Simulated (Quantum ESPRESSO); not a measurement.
```
CELL_PARAMETERS angstrom
      2.94137     1.69820     4.68555
     -2.94137     1.69820     4.68555
      0.00000    -3.39640     4.68555
ATOMIC_POSITIONS crystal
  Ca 0.50000 0.50000 0.50000
  Ti 0.00000 0.00000 0.00000
  F  0.77209 0.77209 0.22511
  F  0.22791 0.22791 0.77489
  F  0.22511 0.77209 0.77209
  F  0.77489 0.22791 0.22791
  F  0.77209 0.22511 0.77209
  F  0.22791 0.77489 0.22791
```
The cell was made here from a computed Materials Project entry: strained by -2 % along the unique axis and by +1 % across it, atoms relaxed (PBE without dispersion, pw.x of a modified build of Quantum ESPRESSO, symmetry kept). The parent is CaTiF6 in R-3m; whether this form has been observed was not checked. Stability against distortions was not tested. The run has no spin polarisation.

A lattice sum over point charges, one formal value an element (Ca +2, Ti +4, F -1), with no Sternheimer factor, costs far less than a self-consistent run. Taken along the main axis of each site's self-consistent tensor, it gives:

```json
[
 {"site": "Ca (atom 1)", "V along that axis, point charges (a.u.)": "0.003"},
 {"site": "Ti (atom 2)", "V along that axis, point charges (a.u.)": "0.001"},
 {"site": "F (atoms 3, 4, 5, 6, 7, 8)", "V along that axis, point charges (a.u.)": "0.199"}
]
```

Question: How do the values of a PBE PAW density (pw.x of Quantum ESPRESSO, JTH datasets) with the all-electron reconstruction of Petrilli and co-workers compare?

Answer: 
```csv
site,"Vzz, PAW (a.u.)",PAW over point charges
Ca,0.057,18
Ti,0.022,–
F,0.652,3.3
```
  Cores are frozen. Against all-electron runs on small test molecules, this scheme's |Vzz| missed by −6 to +4 % (−29 % in KF) on F. Ca, Ti had no test against all-electron runs.
